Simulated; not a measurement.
A starting guess for InPd:

```yaml
crystal:
  lattice:
    - [3.04829, 0.00000, 0.00000]
    - [0.00000, 3.04829, 0.00000]
    - [0.00000, 0.00000, 3.99544]
  atoms:
    - { symbol: In, position: [0.50000, 0.50000, 0.50000] }
    - { symbol: Pd, position: [0.00000, 0.00000, 0.00000] }
```

Problem. What pressure does r²SCAN in a plane-wave PAW code find here?

Solution. -6.2 GPa.

Problem. Cell and atoms are relaxed under the start's symmetry. What changes?

Solution. The volume shrinks by 5.9 % and the energy changes by -96 meV/atom; space group P4/mmm. Structure at the end of this first relaxation, on a coarse k-mesh:
```yaml
crystal:
  lattice:
    - [3.26302, 0.00000, 0.00000]
    - [0.00000, 3.26302, 0.00000]
    - [0.00000, 0.00000, 3.27993]
  atoms:
    - { symbol: In, position: [0.50000, 0.50000, 0.50000] }
    - { symbol: Pd, position: [0.00000, 0.00000, 0.00000] }
```

The cell lies within 0.08 Å of space group Pm-3m (CsCl type), and the small tetragonal distortion may be an artefact of the k-mesh: 11×11×8, chosen for the elongated start, is uneven for a nearly cubic cell. The r²SCAN relaxation kept the symmetry of its start. The run is not spin-polarised.

Potentials: the earlier of the program's two PAW sets. The files were generated under PBE; for other functionals the program regenerates the frozen cores, and for LDA and PBEsol the local potential too.
